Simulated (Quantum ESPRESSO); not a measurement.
Al2SiGaO5N, input and log of a self-consistent run

Computed values, not a measurement. The program is pw.x of Quantum ESPRESSO 7.5 (plane-wave density functional theory). The cell is made up: 10 atoms on a corundum lattice, with randomly drawn elements, strain and displacements, not relaxed. PseudoDojo standard norm-conserving files (v0.5 for PBE, v0.4.1 for LDA and PBEsol) set the functional; there is no spin polarisation, spin-orbit coupling or dispersion term, and the masses in the input are unused placeholders.

Input:

```
&control calculation='scf', pseudo_dir='./dojo.nc.sr.pbe.v0_5.standard.upf', outdir='./o', disk_io='low', tprnfor=.true., tstress=.true. /
&system ibrav=0, nat=10, ntyp=5, nbnd=35, ecutwfc=84.00895049, nosym=.true., tot_charge=0,
 occupations='smearing', smearing='fd', degauss=0.0018374661
/
&electrons conv_thr=7.350e-09, electron_maxstep=60, /
ATOMIC_SPECIES
Al 1.0 Al.upf
Ga 1.0 Ga.upf
N 1.0 N.upf
O 1.0 O.upf
Si 1.0 Si.upf
CELL_PARAMETERS angstrom
2.3956 1.3831 4.3904
-2.3956 1.3831 4.3904
0.0 -2.7663 4.3904
ATOMIC_POSITIONS angstrom
Al -0.097 0.0907 4.7213
Si -0.1143 -0.156 2.0322
Ga 0.0286 0.1787 8.3873
Al 0.0083 0.0934 11.1884
O -0.845 1.3955 7.8177
N -0.7907 -1.5348 7.4969
O 1.6906 0.1557 7.7048
O 0.7445 -1.3683 5.6446
O 0.7385 1.5045 5.5566
O -1.6673 -0.0858 5.5918
K_POINTS automatic
6 6 6 1 1 1
```

The log is shortened where brackets say so; the opening notice, blank lines, dates and the lines on written files are dropped, and the path of the files is cut. It prints rydbergs, bohrs and kilobars, and counts compression as positive stress. With no partly filled state, the Fermi energy that it prints is only some level between the filled and the empty states on the mesh, and need not lie in the true gap.

```
     Program PWSCF v.7.5
     Parallel version (MPI & OpenMP), running on       4 processor cores
     Number of MPI processes:                 4
     Threads/MPI process:                     1
     [start-up lines left out]
     bravais-lattice index     =            0
     lattice parameter (alat)  =       9.8061  a.u.
     unit-cell volume          =     589.0203 (a.u.)^3
     number of atoms/cell      =           10
     number of atomic types    =            5
     number of electrons       =        58.00
     number of Kohn-Sham states=           35
     kinetic-energy cutoff     =      84.0090  Ry
     charge density cutoff     =     336.0358  Ry
     scf convergence threshold =      7.3E-09
     mixing beta               =       0.7000
     number of iterations used =            8  plain     mixing
     Exchange-correlation= PBE
                           (   1   4   3   4   0   0   0)
     [axes and pseudopotential details left out]
   Cartesian axes
     site n.     atom                  positions (alat units)
         1        Al     tau(   1) = (  -0.0186928   0.0174787   0.9098374  )
         2        Si     tau(   2) = (  -0.0220266  -0.0300626   0.3916234  )
         3        Ga     tau(   3) = (   0.0055115   0.0344371   1.6163088  )
         4        Al     tau(   4) = (   0.0015995   0.0179990   2.1561062  )
         5        O      tau(   5) = (  -0.1628392   0.2689255   1.5065417  )
         6        N      tau(   6) = (  -0.1523751  -0.2957699   1.4447207  )
         7        O      tau(   7) = (   0.3257940   0.0300048   1.4847849  )
         8        O      tau(   8) = (   0.1434719  -0.2636838   1.0877656  )
         9        O      tau(   9) = (   0.1423157   0.2899308   1.0708072  )
        10        O      tau(  10) = (  -0.3213038  -0.0165344   1.0775906  )
     number of k points=   108  Fermi-Dirac smearing, width (Ry)=  0.0018
     Number of k-points >= 100: set verbosity='high' to print them.
     Dense  grid:    61291 G-vectors     FFT dimensions: (  60,  60,  60)
     Estimated max dynamical RAM per process >     203.29 MB
     Estimated total dynamical RAM >     768.29 MB
     Initial potential from superposition of free atoms
     starting charge      57.9918, renormalised to      58.0000
     Starting wfcs are   45 randomized atomic wfcs
     total cpu time spent up to now is        3.9 secs
     per-process dynamical memory:   171.9 Mb
     Self-consistent Calculation
     iteration #  1     ecut=    84.01 Ry     beta= 0.70
     Davidson diagonalization with overlap
     ethr =  1.00E-02,  avg # of iterations =  3.0
     total cpu time spent up to now is       11.0 secs
     total energy              =    -356.36436087 Ry
     estimated scf accuracy    <       2.38223261 Ry
     iteration #  2     ecut=    84.01 Ry     beta= 0.70
     Davidson diagonalization with overlap
     ethr =  4.11E-03,  avg # of iterations =  2.7
     total cpu time spent up to now is       18.1 secs
     total energy              =    -357.02074185 Ry
     estimated scf accuracy    <       1.83165203 Ry
     iteration #  3     ecut=    84.01 Ry     beta= 0.70
     Davidson diagonalization with overlap
     ethr =  3.16E-03,  avg # of iterations =  2.0
     total cpu time spent up to now is       24.1 secs
     total energy              =    -357.35605505 Ry
     estimated scf accuracy    <       0.06849239 Ry
     iteration #  4     ecut=    84.01 Ry     beta= 0.70
     Davidson diagonalization with overlap
     ethr =  1.18E-04,  avg # of iterations =  7.0
     total cpu time spent up to now is       31.9 secs
     total energy              =    -357.37833118 Ry
     estimated scf accuracy    <       0.00449988 Ry
     iteration #  5     ecut=    84.01 Ry     beta= 0.70
     Davidson diagonalization with overlap
     ethr =  7.76E-06,  avg # of iterations =  7.6
     total cpu time spent up to now is       40.3 secs
     total energy              =    -357.37882470 Ry
     estimated scf accuracy    <       0.00130808 Ry
     iteration #  6     ecut=    84.01 Ry     beta= 0.70
     Davidson diagonalization with overlap
     ethr =  2.26E-06,  avg # of iterations =  3.3
     total cpu time spent up to now is       46.9 secs
     total energy              =    -357.37892678 Ry
     estimated scf accuracy    <       0.00028917 Ry
     iteration #  7     ecut=    84.01 Ry     beta= 0.70
     Davidson diagonalization with overlap
     ethr =  4.99E-07,  avg # of iterations =  2.0
     total cpu time spent up to now is       52.7 secs
     total energy              =    -357.37893843 Ry
     estimated scf accuracy    <       0.00004372 Ry
     iteration #  8     ecut=    84.01 Ry     beta= 0.70
     Davidson diagonalization with overlap
     ethr =  7.54E-08,  avg # of iterations =  2.0
     total cpu time spent up to now is       59.1 secs
     total energy              =    -357.37894965 Ry
     estimated scf accuracy    <       0.00000286 Ry
     iteration #  9     ecut=    84.01 Ry     beta= 0.70
     Davidson diagonalization with overlap
     ethr =  4.93E-09,  avg # of iterations =  3.1
     total cpu time spent up to now is       65.7 secs
     total energy              =    -357.37895032 Ry
     estimated scf accuracy    <       0.00000138 Ry
     iteration # 10     ecut=    84.01 Ry     beta= 0.70
     Davidson diagonalization with overlap
     ethr =  2.38E-09,  avg # of iterations =  2.0
     total cpu time spent up to now is       71.5 secs
     total energy              =    -357.37895046 Ry
     estimated scf accuracy    <       0.00000009 Ry
     iteration # 11     ecut=    84.01 Ry     beta= 0.70
     Davidson diagonalization with overlap
     ethr =  1.57E-10,  avg # of iterations =  3.0
     total cpu time spent up to now is       78.3 secs
     End of self-consistent calculation
     Number of k-points >= 100: set verbosity='high' to print the bands.
     the Fermi energy is    12.1691 ev
!    total energy              =    -357.37895049 Ry
     estimated scf accuracy    <          6.7E-09 Ry
     smearing contrib. (-TS)   =       0.00000000 Ry
     internal energy E=F+TS    =    -357.37895049 Ry
     The total energy is F=E-TS. E is the sum of the following terms:
     one-electron contribution =     -97.38455328 Ry
     hartree contribution      =      96.81192309 Ry
     xc contribution           =     -98.70570634 Ry
     ewald contribution        =    -258.10061396 Ry
     convergence has been achieved in  11 iterations
     Forces acting on atoms (cartesian axes, Ry/au):
     atom    1 type  1   force =     0.06257719    0.02716523   -0.05648145
     atom    2 type  5   force =    -0.01708241    0.23988627    0.01895904
     atom    3 type  2   force =     0.01507228   -0.33648406    0.06222372
     atom    4 type  1   force =    -0.07010428   -0.11592145    0.02034352
     atom    5 type  4   force =    -0.22305909    0.25234308   -0.14691937
     atom    6 type  3   force =     0.11488639   -0.02997187    0.17352532
     atom    7 type  4   force =     0.09871987   -0.02763142   -0.04886587
     atom    8 type  4   force =     0.07000238   -0.03277650   -0.03156181
     atom    9 type  4   force =     0.01526342   -0.06336510   -0.01479678
     atom   10 type  4   force =    -0.06627574    0.08675582    0.02357368
     Total force =     0.646655     Total SCF correction =     0.000143
     Computing stress (Cartesian axis) and pressure
          total   stress  (Ry/bohr**3)                   (kbar)     P=      170.23
   0.00159654  -0.00037436   0.00009155          234.86      -55.07       13.47
  -0.00037436   0.00105079  -0.00044914          -55.07      154.58      -66.07
   0.00009155  -0.00044914   0.00082424           13.47      -66.07      121.25
     init_run     :      3.69s CPU      3.81s WALL (       1 calls)
     electrons    :     74.18s CPU     74.46s WALL (       1 calls)
     forces       :      1.10s CPU      1.10s WALL (       1 calls)
     stress       :      3.77s CPU      3.77s WALL (       1 calls)
     [timing details left out]
     PWSCF        :   1m22.86s CPU   1m23.27s WALL
     JOB DONE.
```

In other units: free energy -4862.388 eV for the cell, pressure 17.02 GPa, largest force component 8.651 eV/Å. A rerun of the same cell at another strain at 1437 eV and a 8 x 8 x 8 mesh moved values by no more than 0.003 eV in energy, 0.02 GPa in stress and 0.002 eV/Å in force.